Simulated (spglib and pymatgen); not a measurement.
Sr(AgGe)2: one structure

Space group I4/mmm (No. 139); a = 4.462 Å, b = 4.462 Å, c = 10.795 Å, α = 90.00°, β = 90.00°, γ = 90.00°

| atom | site | symmetry | x | y | z |
|---|---|---|---|---|---|
| Sr | 2a | 4/mmm | 0.0000 | 0.0000 | 0.0000 |
| Ag | 4d | -4m2 | 0.0000 | 0.5000 | 0.2500 |
| Ge | 4e | 4mm | 0.0000 | 0.0000 | 0.3869 |

Question: Compute the powder pattern for Cu Kα radiation (λ = 1.54184 Å).

Answer: Simulated powder pattern, Cu Kα, λ = 1.54184 Å (kinematic, ideal powder, no thermal factors, no anomalous dispersion; the 30 strongest lines at most, above 1 %, up to 2θ = 90°):

```json
[
 {"2θ (°)": "16.42", "d (Å)": "5.398", "I/Imax (%)": "16", "hkl": "(002)"},
 {"2θ (°)": "21.55", "d (Å)": "4.124", "I/Imax (%)": "1.8", "hkl": "(101)"},
 {"2θ (°)": "31.95", "d (Å)": "2.801", "I/Imax (%)": "27", "hkl": "(103)"},
 {"2θ (°)": "32.88", "d (Å)": "2.724", "I/Imax (%)": "100", "hkl": "(112)"},
 {"2θ (°)": "33.20", "d (Å)": "2.699", "I/Imax (%)": "6.2", "hkl": "(004)"},
 {"2θ (°)": "40.43", "d (Å)": "2.231", "I/Imax (%)": "54", "hkl": "(200)"},
 {"2θ (°)": "43.91", "d (Å)": "2.062", "I/Imax (%)": "5.0", "hkl": "(202)"},
 {"2θ (°)": "44.16", "d (Å)": "2.051", "I/Imax (%)": "30", "hkl": "(114)"},
 {"2θ (°)": "46.74", "d (Å)": "1.944", "I/Imax (%)": "17", "hkl": "(105)"},
 {"2θ (°)": "50.74", "d (Å)": "1.799", "I/Imax (%)": "2.5", "hkl": "(006)"},
 {"2θ (°)": "52.43", "d (Å)": "1.745", "I/Imax (%)": "13", "hkl": "(213)"},
 {"2θ (°)": "53.27", "d (Å)": "1.720", "I/Imax (%)": "6.0", "hkl": "(204)"},
 {"2θ (°)": "58.50", "d (Å)": "1.578", "I/Imax (%)": "17", "hkl": "(220)"},
 {"2θ (°)": "59.11", "d (Å)": "1.563", "I/Imax (%)": "9.4", "hkl": "(116)"},
 {"2θ (°)": "61.21", "d (Å)": "1.514", "I/Imax (%)": "1.7", "hkl": "(222)"},
 {"2θ (°)": "63.48", "d (Å)": "1.466", "I/Imax (%)": "13", "hkl": "(215)"},
 {"2θ (°)": "66.79", "d (Å)": "1.401", "I/Imax (%)": "4.2", "hkl": "(206)"},
 {"2θ (°)": "68.22", "d (Å)": "1.375", "I/Imax (%)": "2.9", "hkl": "(303)"},
 {"2θ (°)": "68.76", "d (Å)": "1.365", "I/Imax (%)": "22", "hkl": "(312)"},
 {"2θ (°)": "68.94", "d (Å)": "1.362", "I/Imax (%)": "2.7", "hkl": "(224)"},
 {"2θ (°)": "69.68", "d (Å)": "1.349", "I/Imax (%)": "4.5", "hkl": "(008)"},
 {"2θ (°)": "76.12", "d (Å)": "1.251", "I/Imax (%)": "11", "hkl": "(314)"},
 {"2θ (°)": "78.01", "d (Å)": "1.225", "I/Imax (%)": "3.6", "hkl": "(305)"},
 {"2θ (°)": "81.07", "d (Å)": "1.186", "I/Imax (%)": "2.4", "hkl": "(226)"},
 {"2θ (°)": "82.40", "d (Å)": "1.170", "I/Imax (%)": "3.5", "hkl": "(323)"},
 {"2θ (°)": "83.77", "d (Å)": "1.155", "I/Imax (%)": "11", "hkl": "(208)"},
 {"2θ (°)": "87.42", "d (Å)": "1.116", "I/Imax (%)": "5.6", "hkl": "(400)"},
 {"2θ (°)": "87.94", "d (Å)": "1.110", "I/Imax (%)": "6.3", "hkl": "(316)"}
]
```

Coordinates from mp-7879 of the Materials Project (computed, not measured). By spglib and pymatgen, symprec 0.01 Å.
